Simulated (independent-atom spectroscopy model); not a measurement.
**X-ray reflectivity of SiC / SnO₂ / MgF₂ / LiNbO₃ / Si**

Model calculation of the specular X-ray reflectivity by Parratt recursion with Névot-Croce roughness and Henke factors; no beam divergence or background; θ is the grazing angle of incidence, not 2θ. Photon energy 8047.8 eV; layers from the top.

```
 layer  density (g/cm³)  thickness (nm)  roughness of its top (nm)
   SiC             3.18            12.9                       0.23
  SnO₂                6            17.1                       0.22
  MgF₂              2.9            6.41                       0.41
LiNbO₃             4.55            16.2                       0.65
    Si             2.33       substrate                       0.79
```

| θ (°) | log₁₀ R |
| --- | --- |
| 0.07 | 0.00 |
| 0.09 | -0.01 |
| 0.11 | -0.01 |
| 0.13 | -0.01 |
| 0.15 | -0.01 |
| 0.17 | -0.01 |
| 0.19 | -0.02 |
| 0.21 | -0.02 |
| 0.23 | -0.03 |
| 0.25 | -0.04 |
| 0.27 | -0.06 |
| 0.29 | -0.13 |
| 0.31 | -0.37 |
| 0.33 | -0.62 |
| 0.35 | -0.73 |
| 0.37 | -0.78 |
| 0.39 | -1.08 |
| 0.41 | -1.39 |
| 0.43 | -1.88 |
| 0.45 | -1.53 |
| 0.47 | -1.19 |
| 0.49 | -1.26 |
| 0.51 | -1.70 |
| 0.53 | -2.87 |
| 0.55 | -3.38 |
| 0.57 | -3.16 |
| 0.59 | -2.92 |
| 0.61 | -2.65 |
| 0.63 | -3.03 |
| 0.65 | -3.65 |
| 0.67 | -2.50 |
| 0.69 | -2.24 |
| 0.71 | -2.32 |
| 0.73 | -2.49 |
| 0.75 | -2.44 |
| 0.77 | -2.40 |
| 0.79 | -2.64 |
| 0.81 | -3.38 |
| 0.83 | -3.75 |
| 0.85 | -3.13 |
| 0.87 | -3.14 |
| 0.89 | -3.49 |
| 0.91 | -3.97 |
| 0.93 | -4.93 |
| 0.95 | -3.99 |
| 0.97 | -3.14 |
| 0.99 | -2.80 |
| 1.01 | -2.76 |
| 1.03 | -2.97 |
| 1.05 | -3.47 |
| 1.07 | -3.85 |
| 1.09 | -3.55 |
| 1.11 | -3.39 |
| 1.13 | -3.32 |
| 1.15 | -3.27 |
| 1.17 | -3.33 |
| 1.19 | -3.63 |
| 1.21 | -4.32 |
| 1.23 | -4.33 |
| 1.25 | -3.94 |

The reflectivity stays below one half from 0.31° on. Away from its ends the grid shows 8 minima deeper than 0.02 in log₁₀ R, and log₁₀ R is -3.9 at 1.25°.
